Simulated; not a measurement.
**Question.** Mn (fcc (Cu type), Fm-3m) is relaxed with DFT-PBEsol with PAW potentials. What lattice parameters of the conventional cell result?

**Answer.** a = 3.460 Å.

This is a known high-temperature phase of the composition, computed here at zero pressure and temperature. Symmetry was held in the PBEsol relaxation; its stability against distortions is not shown here. The workflow began spin-polarised and lost its moments.

Potentials: the later of the program's two PAW sets.
